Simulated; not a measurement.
# Field gradients at the nuclei in Ta3SbN4O4

The cell is a COD entry, relaxed with PBE at fixed cell and then changed (atom 3 (Ta) replaced by Sb, ions relaxed).

```xyz
12
Lattice="4.9900 0.0000 0.0000 0.0000 5.0500 0.0000 -0.8851 0.0000 5.1241" Properties=species:S:1:pos:R:3 pbc="T T T"
Ta    1.2761    0.2036    1.1298
Ta    3.2757    2.7591    1.4562
Sb    2.9148    4.9067    4.1040
Ta    0.8352    2.3299    3.6476
N     1.7106    3.6789    2.2943
N     2.7256    1.3514    0.1238
N     2.2910    1.1683    2.6865
N     1.3957    3.8149    4.9517
O    -0.0294    1.5985    1.8280
O     4.5671    4.1652    0.7876
O     4.0686    3.4091    3.3329
O    -0.4014    0.9143    4.4023
```

Sites (sets of like atoms) are named by element and the number of their first atom in this list.

Computed with an electronic-structure code: DFT, PBE, plane waves and PAW (field gradients read without the response of the frozen cores, which leaves them typically 4 to 6 % off), scalar-relativistic, 420 eV cutoff, Γ-centred 4×4×4 k-points, Fermi–Dirac smearing 0.02 eV.

C_Q = eQV_zz/h, which is 24.18 MHz for Q = 1 b and V_zz = 10²¹ V/m²; η = (V_xx − V_yy)/V_zz.

¹⁸¹Ta: I = 7/2, Q = 3170 mb; Sb-123: I = 7/2, Q = -692.0 mb; ¹⁴N: I = 1, Q = 20.44 mb; 17O: I = 5/2, Q = -25.58 mb. Q values from Pyykkö, Mol. Phys. 116, 1328 (2018).

```tsv
site	atoms (order as listed)	first shell	V_zz (10²¹ V/m²)	η	C_Q (MHz)
Ta1	1	4 N at 2.01–2.19 Å, 3 O at 2.03–2.14 Å	17.26	0.45	1323
Ta2	2	4 N at 2.00–2.24 Å, 3 O at 2.02–2.14 Å	16.22	0.46	1243
Sb	3	3 O at 2.00–2.10 Å, 3 N at 2.03–2.17 Å; also 1 N at 2.50 Å	-12.15	0.81	203
Ta4	4	3 O at 2.03–2.14 Å, 4 N at 2.05–2.13 Å	16.85	0.86	1292
N5	5	3 Ta at 2.00–2.10 Å; also 1 Sb at 2.50 Å	1.24	0.20	0.613
N6	6	3 Ta at 2.01–2.13 Å, 1 Sb at 2.17 Å	3.02	0.47	1.49
N7	7	1 Sb at 2.03 Å, 3 Ta at 2.09–2.24 Å	4.04	0.33	2.00
N8	8	1 Sb at 2.05 Å, 3 Ta at 2.05–2.19 Å	4.04	0.02	2.00
O9	9	3 Ta at 2.03–2.14 Å	-3.46	0.87	2.14
O10	10	2 Ta at 2.02–2.05 Å, 1 Sb at 2.10 Å	-4.37	0.44	2.70
O11	11	1 Sb at 2.04 Å, 2 Ta at 2.09–2.14 Å	8.99	0.64	-5.56
O12	12	1 Sb at 2.00 Å, 2 Ta at 2.03–2.14 Å	6.44	0.77	-3.98
```

At N7 and O11 V_zz points along its one bond to Sb (within 10°) in each case. At O10 V_zz stands upright on the plane through its three neighbours (within 7°).

The substituted crystal keeps its parent's cell, where the PBE pressure is 10 GPa (principal stresses up to 17 GPa in size), so with PBE the cell would grow if it were relaxed. Without spin–orbit coupling the gradients at and beside Ta can be off by some per cent, at some sites by more.

The relaxation (8 steps) took 1.9 min of wall time (1.9 min of CPU time) and 0.64 GiB at its peak, on 1 thread of Intel Xeon Platinum 8375C CPU @ 2.90GHz (Ice Lake) (x86_64; 8 cores open to the job, memory cap 3.0 GiB, no GPU), a shared host with a load of 0.7 a core.
